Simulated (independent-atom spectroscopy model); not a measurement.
Simulated ion backscattering from a thin film (Rutherford cross sections with L'Ecuyer screening, mean atomic weights, no energy loss or resonances); ideal resolution, and atoms about as light as the ion give no peak. Conditions: 3 MeV ⁷Li ions, scattering angle 165°.

Q: Every element of the compound shows at least one peak. Which elements are present, and in what ratio?

| energy (keV) | relative intensity |
| --- | --- |
| 1470 | 14.9 |
| 1739 | 11.2 |
| 1940 | 18.1 |
| 2114 | 100.0 |

In this model the signal per atom, relative to the largest, is 0.299 for the peak at 1470, 0.449 for the peak at 1739, 0.722 for the peak at 1940, 1.00 for the peak at 2114.

A: K₂VCuSe₄. Assignments: 1470 K, 1739 V, 1940 Cu, 2114 Se. Intensity over signal per atom gives K 14.9/0.299 ≈ 50, V 11.2/0.449 ≈ 25, Cu 18.1/0.722 ≈ 25, Se 100.0/1.00 ≈ 100, in the ratio 2 : 1 : 1 : 4.
